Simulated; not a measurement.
Geometry optimisation: input, command and trajectory.

```yaml
crystal:
  lattice:
    - [0.0, 3.3273493515, 3.3273493515]
    - [3.3273493515, 0.0, 3.3273493515]
    - [3.3273493515, 3.3273493515, 0.0]
  atoms:
    - { symbol: Ti, position: [0.5, 0.5, 0.5] }
    - { symbol: Ti, position: [0.25, 0.25, 0.25] }
    - { symbol: Ti, position: [0.75, 0.75, 0.75] }
    - { symbol: Ag, position: [0.0, 0.0, 0.0] }
basis:
  ecutwfc: 420
kpoints:
  mp_grid: { grid: [4, 4, 4] }
hamiltonian:
  xc: pbe
scf:
  occupations: { method: gaussian, width: 0.1 }
  lower_state_search: "off"
output:
  forces: true
  stress: true
  eigenvalues: true
relax:
  adjacent_minimum: "off"
  f_tol: 0.04
  max_steps: 70
  cell: { stress_tol: 0.4 }
```

```bash
dft run input.yaml --threads 1 --pin off --max-ram 2560MiB --backend cpu --events-out ev --progress --plain --runs-dir out
```

Theory: DFT PBE, scalar-relativistic, plane waves, PAW.

Of 5 frames 5 are shown, positions in Å and forces in eV/Å; the SCF threshold varies from step to step. Steps run on the plane waves of an earlier cell, with a Pulay correction in the pressure. The basis is chosen afresh for the last frame, the zero of the energies, and at times for earlier ones too; energy and pressure step there, also at an unchanged geometry.

```xyz
4
Lattice="0.0000 3.3273 3.3273 3.3273 0.0000 3.3273 3.3273 3.3273 0.0000" Properties=species:S:1:pos:R:3:forces:R:3 pbc="T T T" step=1 free_energy_over_end_meV_per_atom=34.63 pressure_GPa=-7.42
Ti    3.3273    3.3273    3.3273    0.0000    0.0000    0.0000
Ti    1.6637    1.6637    1.6637    0.0000    0.0000    0.0000
Ti    4.9910    4.9910    4.9910    0.0000    0.0000    0.0000
Ag    0.0000    0.0000    0.0000    0.0000    0.0000    0.0000
4
Lattice="0.0000 3.1651 3.1651 3.1651 0.0000 3.1651 3.1651 3.1651 0.0000" Properties=species:S:1:pos:R:3:forces:R:3 pbc="T T T" step=2 free_energy_over_end_meV_per_atom=30.80 pressure_GPa=9.15
Ti    3.1651    3.1651    3.1651    0.0000    0.0000    0.0000
Ti    1.5826    1.5826    1.5826    0.0000    0.0000    0.0000
Ti    4.7477    4.7477    4.7477    0.0000    0.0000    0.0000
Ag    0.0000    0.0000    0.0000    0.0000    0.0000    0.0000
4
Lattice="0.0000 3.2507 3.2507 3.2507 0.0000 3.2507 3.2507 3.2507 0.0000" Properties=species:S:1:pos:R:3:forces:R:3 pbc="T T T" step=3 free_energy_over_end_meV_per_atom=0.20 pressure_GPa=-0.99
Ti    3.2507    3.2507    3.2507    0.0000    0.0000    0.0000
Ti    1.6253    1.6253    1.6253    0.0000    0.0000    0.0000
Ti    4.8760    4.8760    4.8760    0.0000    0.0000    0.0000
Ag    0.0000    0.0000    0.0000    0.0000    0.0000    0.0000
4
Lattice="0.0000 3.2419 3.2419 3.2419 0.0000 3.2419 3.2419 3.2419 0.0000" Properties=species:S:1:pos:R:3:forces:R:3 pbc="T T T" step=4 free_energy_over_end_meV_per_atom=-0.30 pressure_GPa=-0.11
Ti    3.2419    3.2419    3.2419    0.0000    0.0000    0.0000
Ti    1.6210    1.6210    1.6210    0.0000    0.0000    0.0000
Ti    4.8629    4.8629    4.8629    0.0000    0.0000    0.0000
Ag    0.0000    0.0000    0.0000    0.0000    0.0000    0.0000
4
Lattice="0.0000 3.2419 3.2419 3.2419 0.0000 3.2419 3.2419 3.2419 0.0000" Properties=species:S:1:pos:R:3:forces:R:3 pbc="T T T" step=5 free_energy_over_end_meV_per_atom=0.00 pressure_GPa=-0.09
Ti    3.2419    3.2419    3.2419    0.0000    0.0000    0.0000
Ti    1.6210    1.6210    1.6210    0.0000    0.0000    0.0000
Ti    4.8629    4.8629    4.8629    0.0000    0.0000    0.0000
Ag    0.0000    0.0000    0.0000    0.0000    0.0000    0.0000
```

The start puts this composition into another compound's structure type, which needn't suit it. At the end the space group is Fm-3m (tolerance 0.05 Å).

Time: 9.1 s on 1 thread of Arm Neoverse V1, with other jobs on the host, peak memory 0.34 GiB.

The k mesh is coarse.